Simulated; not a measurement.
GdPPd in space group P6_3/mmc (No. 194; Gd on 2a, P on 2d, Pd on 2c), the unnamed program at the r²SCAN level (PAW), all energies at zero smearing, with the estimated change up to a 700 eV cutoff added, with one set of potentials and settings (totals compare only within such a set). Cell of 6 atoms (2 Gd, 2 P, 2 Pd): -34190.445 eV.

| element | reference phase | E (eV/atom) |
|---|---|---|
| Gd | P6_3/mmc, 2 atoms in the cell, spin-polarised | -9346.2400 |
| P | Cmce, 4 atoms in the cell | -759.1646 |
| Pd | Fm-3m, 1 atoms in the cell | -6985.7456 |

Formation energy per atom, worked out: (-34190.445 − 2×(-9346.2400) − 2×(-759.1646) − 2×(-6985.7456))/6 = -1.358 eV/atom (-131 kJ per mol of atoms), at 0 K, without zero-point energy or fitted corrections.

The workflow started from a Materials Project entry (that database holds measured and hypothetical structures alike); the Crystallography Open Database copy checked does not list it. With P and Pd taken as one species the cell has the higher symmetry P6/mmm, so it may be an ordered model of a mixed-site phase. Whether it is the stable phase at ambient conditions was not checked. The r²SCAN relaxation kept the symmetry of its start; its stability against distortions is not shown here. Spin order of the final state: ferromagnetic, chosen from 5 collinear starts compared on coarse meshes (ties went to the first, and starts can fall back to one state), not a proven ground state. Caveat: open 4f shells can settle in a state that is not the lowest. Other orbital occupations within this spin state were not tried. No Hubbard U is applied. The references are the lowest solids computed at this level, not always the standard phases. Spin–orbit coupling is left out wherever it is not named.

Potentials: the later of the program's two PAW sets.
